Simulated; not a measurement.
A starting guess for I:

```
CELL_PARAMETERS angstrom
      3.55953    -2.32998     0.00000
      3.55953     2.32998     0.00000
      0.00000     0.00000     9.79560
ATOMIC_POSITIONS crystal
  I  0.84515 0.15485 0.11750
  I  0.15485 0.84515 0.88250
  I  0.34515 0.65485 0.38250
  I  0.65485 0.34515 0.61750
```

Q: What pressure and largest force component does the unnamed program at the PBE+D3(BJ) level (PAW) find here?

A: 0.4 GPa and 0.51 eV/Å.

Q: Cell and atoms are relaxed under the start's symmetry. What changes?

A: The volume shrinks by 2.0 % and the energy changes by -21 meV/atom; space group Cmce. Structure at the end of this first relaxation, on a coarse k-mesh:
```
CELL_PARAMETERS angstrom
      3.67046    -2.24937     0.00000
      3.67046     2.24937     0.00000
      0.00000     0.00000     9.63827
ATOMIC_POSITIONS crystal
  I  0.82924 0.17076 0.12242
  I  0.17076 0.82924 0.87758
  I  0.32924 0.67076 0.37758
  I  0.67076 0.32924 0.62242
```

The PBE+D3(BJ) relaxation kept the symmetry of its start. Scalar-relativistic: spin–orbit coupling is off unless named, which matters more the heavier the elements.

Potentials: the earlier of the program's two PAW sets.
